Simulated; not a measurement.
Is this SiGe4W stable against decomposition?

All numbers below come from an electronic-structure code, DFT PBE, scalar-relativistic, plane waves, PAW. Settings: cutoff 420 eV, Γ-centred meshes spaced at most about 0.3 Å⁻¹, and about 0.25 Å⁻¹ or finer for metals (2π included), Gaussian smearing. No spin polarisation.

The zero of energy is the elements' standard structures at the same level; no fitted shifts are applied.

Temperature and zero-point effects are left out. These runs have no spin–orbit coupling, which can matter for W.

The competitors are the elements and 9 reference phases of this chemical system (from databases or known types, among them Ge2W, Ge3W5, Si2W, Si2W3, Si3W5, Si7Ge, SiGe, SiGe2), relaxed at the same level; other known phases may be missing.

The candidate was reached from: NbVO4 type (Cmmm).

```cif
data_structure
_symmetry_space_group_name_H-M 'Cmmm'
_symmetry_Int_Tables_number 65
_cell_length_a 8.4941
_cell_length_b 8.7740
_cell_length_c 3.5145
_cell_angle_alpha 90.000
_cell_angle_beta 90.000
_cell_angle_gamma 90.000
_cell_volume 261.92
loop_
_atom_site_label
_atom_site_type_symbol
_atom_site_symmetry_multiplicity
_atom_site_Wyckoff_symbol
_atom_site_fract_x
_atom_site_fract_y
_atom_site_fract_z
_atom_site_occupancy
Si1 Si 2 c 0.50000 0.00000 0.50000 1
Ge1 Ge 4 j 0.50000 0.70880 0.50000 1
Ge2 Ge 4 g 0.29207 0.00000 0.00000 1
W1 W 2 a 0.00000 0.00000 0.00000 1
```

Question: Into what would it decompose?

Answer: Its formation energy is 0.521 eV/atom. The lowest competing mixture at this composition is this:

```json
{"phase": "Ge", "space group": "-", "source": "element", "share of atoms": "0.6667", "ΔE_f (eV/atom)": "-0.0032"}
{"phase": "W", "space group": "-", "source": "element", "share of atoms": "0.0833", "ΔE_f (eV/atom)": "0.000"}
{"phase": "Si2W", "space group": "I4/mmm (No. 139)", "source": "Materials Project", "share of atoms": "0.2500", "ΔE_f (eV/atom)": "-0.339"}
```

The lowest database cell of Ge (-0.0032) lies slightly below the reference, hence the non-zero entry.

The mixture lies at -0.087 eV/atom, and the candidate lies 0.61 eV/atom above it. The candidate matches no cell in the subsets of the Crystallography Open Database and the Materials Project at hand. A phase this far over the hull is unlikely to be made.
